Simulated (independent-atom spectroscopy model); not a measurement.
Calculated from tabulated bound coherent scattering lengths (real part) and cross sections, with absorption scaled as 1/v; nuclear scattering only. For elements without stable isotopes the table gives one long-lived isotope.

**Question.** Work out the neutron scattering length density of PaCl₄ (density 4.718 g/cm³).

**Answer.** With a formula mass of 372.9 g/mol there are N = 0.007620 formula units per Å³; 1 fm = 10⁻⁵ Å.

| element | atoms | b (fm) | atoms × b |
| --- | --- | --- | --- |
| Pa | 1 | 9.100 | 9.10 |
| Cl | 4 | 9.579 | 38.32 |

The sum is 47.42 fm, so ρ = NΣb = 3.61 × 10⁻⁶ Å⁻² (real part; absorption is strong here).
